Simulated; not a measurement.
AlN:
```
AlN
1.0
    0.00000     2.01302     2.01302
    2.01302     0.00000     2.01302
    2.01302     2.01302     0.00000
Al N
1 1
Direct
  0.50000   0.50000   0.50000
  0.00000   0.00000   0.00000
```

Relaxed with DFT-r²SCAN+D4 with PAW potentials. Indices refer to the conventional cell of Fm-3m, a = b = c = 4.0260 Å, α = β = γ = 90.00°.

Question: Simulate the powder diffraction pattern (Ag Kα, λ = 0.560885 Å; lines above 1 %) up to 2θ = 30°.

Answer: Simulated powder pattern, Ag Kα, λ = 0.560885 Å (kinematic, ideal powder, no thermal factors, no anomalous dispersion; the 30 strongest lines at most, above 1 %, up to 2θ = 30°):

```json
[
 {"2θ (°)": "13.86", "d (Å)": "2.324", "I/Imax (%)": "25", "hkl": "(111)"},
 {"2θ (°)": "16.02", "d (Å)": "2.013", "I/Imax (%)": "100", "hkl": "(200)"},
 {"2θ (°)": "22.73", "d (Å)": "1.423", "I/Imax (%)": "64", "hkl": "(220)"},
 {"2θ (°)": "26.72", "d (Å)": "1.214", "I/Imax (%)": "17", "hkl": "(311)"},
 {"2θ (°)": "27.93", "d (Å)": "1.162", "I/Imax (%)": "21", "hkl": "(222)"}
]
```

This is a known high-pressure phase of the composition, computed here at zero pressure and temperature. The r²SCAN+D4 relaxation kept the symmetry of its start; whether a distortion lowers the energy is not shown. The volume moved by -38 % from the start of the relaxation.

Potentials: the later of the program's two PAW sets.
